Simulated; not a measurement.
Q: Each is relaxed and computed with DFT-r²SCAN with PAW potentials. Which is the only one with a gap?
A. SiB2Mo5, I4/mcm (Si on 4a, B on 8h, Mo on 4c, Mo on 16l)
B. BW2, I4/mcm (B on 4a, W on 8h)
C. CaB2C2, I4/mcm (Ca on 4a, B on 8h, C on 8h)
D. CaB6, Pm-3m (Ca on 1b, B on 6e)

A: C, CaB2C2, I4/mcm (Ca on 4a, B on 8h, C on 8h). CaB2C2: gap 0.67 eV (indirect); CaB6: metal; BW2: metal; SiB2Mo5: metal. Standing as an ambient phase not checked: CaB2C2, I4/mcm (Ca on 4a, B on 8h, C on 8h); BW2, I4/mcm (B on 4a, W on 8h); SiB2Mo5, I4/mcm (Si on 4a, B on 8h, Mo on 4c, Mo on 16l). Perhaps ordered models of mixed-site phases: CaB2C2, I4/mcm (Ca on 4a, B on 8h, C on 8h). All cells were relaxed under the symmetry of their starts (and spin orders); stability against distortions was not tested throughout. Rows with no word on spin ran without spin polarisation. Scalar-relativistic: spin–orbit coupling is off unless named, which matters more the heavier the elements.

Potentials: the later of the program's two PAW sets.
